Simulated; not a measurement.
**How far is this TiB4 from the hull?**

Method: DFT PBE, scalar-relativistic, plane waves, PAW. Settings: cutoff 420 eV, Γ-centred meshes spaced at most about 0.3 Å⁻¹, and about 0.25 Å⁻¹ or finer for metals (2π included), Gaussian smearing. No spin polarisation.

Energies over the elements count from the elements' standard structures at the same level, with no fitted energy shifts.

Temperature and zero-point effects are left out.

The competitors are the elements and 5 reference phases of this chemical system (from databases or known types: Ti2B, Ti3B, Ti3B4, TiB, TiB2), relaxed at the same level; other known phases may be missing.

The candidate was reached from: random cell.

```
Ti B
1.0
     3.03745    0.00000    0.00000
    -1.51873    2.63051    0.00000
     0.00000    0.00000    5.04611
Ti B
1 4
Direct
  0.00000 0.00000 0.00000
  0.33333 0.66667 0.30756
  0.66667 0.33333 0.30756
  0.33333 0.66667 0.69244
  0.66667 0.33333 0.69244
```

The lowest competing mixture at this composition:

| phase | space group | source | share of atoms | ΔE_f (eV/atom) |
| --- | --- | --- | --- | --- |
| B | - | element | 0.4000 | 0.000 |
| TiB2 | P6/mmm (No. 191) | COD | 0.6000 | -1.067 |

Problem. What are the hull's energy here, the candidate's formation energy and its margin?

Solution. The hull lies at -0.640 eV/atom, the weighted sum of the last column. The candidate has -0.451 eV/atom, which is 189 meV/atom above it (190 meV/atom from unrounded values). The candidate matches no cell in the subsets of the Crystallography Open Database and the Materials Project at hand. It is metastable at best. Whether it is a true minimum wasn't tested by phonons. It holds B–B nets (shortest 1.75 Å).
